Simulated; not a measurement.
Ba (bcc (W type)), relaxed with LDA (plane waves, PAW): a = 4.7511 Å, b = 4.7511 Å, c = 4.7511 Å, α = 90.00°, β = 90.00°, γ = 90.00°.

Problem. The same phase is relaxed and computed with r²SCAN in the same code. What is the cell now?

Solution. a = 5.0711 Å, b = 5.0711 Å, c = 5.0711 Å, α = 90.00°, β = 90.00°, γ = 90.00°.

Relaxed far from the usual cell of the phase: Ba, bcc (W type) with LDA. All cells were relaxed under the symmetry of their starts (and spin orders); stability against distortions was not tested throughout. Spin–orbit coupling is left out wherever it is not named.

Potentials: the earlier of the program's two PAW sets. The files were generated under PBE; for other functionals the program regenerates the frozen cores, and for LDA and PBEsol the local potential too.

The program is a plane-wave DFT code.
